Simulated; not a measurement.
Task: TaRu (L1₀ or tetragonal B2, space group No. 123) is relaxed with plane-wave PAW LDA. What lattice parameters of the conventional cell result?

Result: a = 3.002 Å, c = 3.367 Å.

Space group P4/mmm (L1₀ or tetragonal B2). The first step of the workflow began from a Materials Project structure, measured or hypothetical; the Crystallography Open Database files this formula in space group No. 123, but the cells were not matched. Its standing as an ambient phase is unchecked. The LDA relaxation kept the symmetry of its start; of distortions, only those at the zone centre were tested. The run is not spin-polarised. Axis ratios of metals converge slowly with the k-mesh, so a and c are less sure than the volume. Scalar-relativistic: spin–orbit coupling is off unless named, which matters more the heavier the elements.

Potentials: the later of the program's two PAW sets.
